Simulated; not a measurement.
MgO (wurtzite)

```
MgO
1.0
    3.30273     0.00000     0.00000
   -1.65136     2.86025     0.00000
    0.00000     0.00000     5.02087
Mg O
2 2
Direct
  0.33333   0.66667   0.00375
  0.66667   0.33333   0.50375
  0.33333   0.66667   0.40085
  0.66667   0.33333   0.90085
```

The relaxed cell is deformed in two ways at once: its volume V is scaled, and at that volume it is stretched along z (the c axis of the conventional cell) so that c/a changes. Fractional atomic positions are held.

The numbers are results of PBEsol (plane waves to 420 eV, PAW, scalar-relativistic), not measurements. k mesh 11×11×7 (Γ-centred), Fermi-Dirac smearing 0.05 eV. E stands for the smeared free energy. As the atoms are clamped, bonds stretch with the cell, which overstates energies and stresses. MgO was relaxed with its symmetry unable to fall. This structure of MgO comes from the Materials Project and wasn't matched to a measured cell, so whether it has been observed is unchecked; the measured ambient cells at hand have space group No. 225. ΔE is measured from the relaxed starting cell.

**Question.** Estimate the ΔE (kJ/mol of atoms) for all points of the grid V/V₀ = 0.960, 0.980, 1.000, 1.020, 1.040 by (c/a)/(c/a)₀ = 0.920, 0.960, 1.000, 1.040, 1.080.

**Answer.** ΔE (kJ/mol of atoms), with V/V₀ across and (c/a)/(c/a)₀ down:

```
(c/a)/(c/a)₀ \ V/V₀  0.960  0.980  1.000  1.020  1.040
-------------------  -----  -----  -----  -----  -----
0.920                 4.15   3.55   3.32   3.44   3.87
0.960                 1.46   0.93   0.78   0.96   1.46
1.000                 0.74   0.18   0.00   0.17   0.64
1.040                 1.64   0.97   0.69   0.76   1.15
1.080                 3.91   3.07   2.62   2.53   2.76
```

(Under strain, the slope of the energy per volume gives the stress and its curvature an elastic modulus.)
